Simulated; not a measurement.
Question: YSi2 in space group P6/mmm (No. 191; Y on 1a, Si on 2d) is relaxed with the unnamed program at the r²SCAN level (PAW). What lattice parameters of the conventional cell result?

Answer: a = 4.070 Å, c = 4.001 Å.

Question: Is it a metal or does it have a gap at this level?

Answer: No gap at this level.

Its axis ratio c/a = 0.98 departs by over 6 % from that of the usual cell of this phase: another minimum, or an error of the functional. The r²SCAN relaxation kept the symmetry of its start; its stability against distortions is not shown here. The run is not spin-polarised. Scalar-relativistic: spin–orbit coupling is off unless named, which matters more the heavier the elements.

Potentials: the later of the program's two PAW sets.
